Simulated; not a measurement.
**AcTe in the CsCl-type structure**

Level of theory: DFT, PBEsol, scalar-relativistic, no spin polarisation; plane waves to 600 eV with PAW datasets, 8×8×8 k-mesh, Gaussian smearing of 0.05 eV; PAW files: the program's generated set soft_2.

```xyz
2
Lattice="3.9993 0.0000 0.0000 0.0000 3.9993 0.0000 0.0000 0.0000 3.9993" Properties=species:S:1:pos:R:3 pbc="T T T"
Ac    0.0000    0.0000    0.0000
Te    1.9997    1.9997    1.9997
```

The structure was built from a prototype; whether the compound forms in it isn't claimed.

The cell has space group Pm-3m (read at 0.01 Å). In it the stress is 0.00, 0.00, 0.00, 0.00, 0.00, 0.00 GPa and the largest force component 0.000 eV/Å. Each change below starts from this cell, without further relaxation. Stress is in GPa, positive in compression, in the order xx, yy, zz, yz, xz, xy; energies are counted from the cell above and are free energies with the smearing's entropy, which match forces and stress in a metal.

Q: What happens when atom 1 (Ac) is moved by 0.02 Å along y?

A: The energy changes by 0.7 meV per cell, and the force on it along the shift is -0.069 eV/Å (−F/u = 3.47 eV/Å²). Stress: 0.01, 0.00, 0.01, 0.00, 0.00, 0.00.
```
atom  Fx (eV/Å)      Fy     Fz
 Ac1      0.000  -0.069  0.000
 Te2      0.000   0.069  0.000
```

Q: What stress follows from an engineering strain of 1 % in xx, atoms carried along?

A: -0.92, -0.40, -0.40, 0.00, 0.00, 0.00 GPa; the energy changes by 1.8 meV per cell.
The change of the stress over the strain gives a clamped-atom stiffness of about 92 GPa for this component, a secant value that lies under the elastic constant in tension and over it in compression, by several per cent for each per cent of strain.
In a harmonic crystal the energy would rise by V(½Cε² − σ₀ε), with σ₀ the stress of the unstrained cell, = 1.8 meV, which matches.

Scalar-relativistic only: spin–orbit splittings of the heavy atoms' levels are missing. The cell is a metal with an odd number of electrons, and spin polarisation wasn't tried.

Cost: 3 timed runs behind this (PBEsol single point; inputs of 2 atoms) took 3.9 to 7.1 s of wall time each, on 4 threads of Arm Neoverse V1. Launch command: `dft run input.yaml --threads 4 --pin off --max-ram 4096MiB --backend cpu --events-out ev --progress --plain --runs-dir out`. The hosts were shared with other jobs. The program was a development build.
